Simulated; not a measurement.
SiC:
Space group P6₄22 (No. 181); a = 3.0657 Å, b = 3.0657 Å, c = 7.0311 Å, α = 90.00°, β = 90.00°, γ = 120.00°

```csv
atom,site,symmetry,x,y,z
Si,3c,222,0.5000,0.0000,0.0000
C,3d,222,0.5000,0.0000,0.5000
```

Relaxed at zero pressure with PBEsol (plane waves, PAW).

### Question
The volume is lowered by 6 % and shape and atoms relax at that volume. What pressure results, and how do the axes share the change?

### Answer
16.1 GPa; a -2.3 %, b -2.3 %, c -1.5 %; the energy rises by 27 meV/atom.

### Question
The gap sampled on the k-mesh is 0.77 eV before. And after?

### Answer
0.66 eV.

### Question
Give the new structure.

### Answer

Space group P6₄22 (No. 181); a = b = 2.9949 Å, c = 6.9251 Å, α = β = 90.00°, γ = 120.00°

```tsv
atom	site	symmetry	x	y	z
Si	3c	222	0.5000	0.0000	0.0000
C	3d	222	0.5000	0.0000	0.5000
```

The phase is kept; no other phase was compared at this pressure.

Space group P6_422. The start of the workflow was typed in or built on a structure type; neither database checked (COD, Materials Project) lists it. It is not the phase usual at ambient conditions (space group No. 186, 216). The cell was relaxed with PBEsol under the symmetry of its start; phonons on a q-mesh show no instability. Its formation energy is positive at this level, so the cell may be metastable or incomplete.

Potentials: the later of the program's two PAW sets.
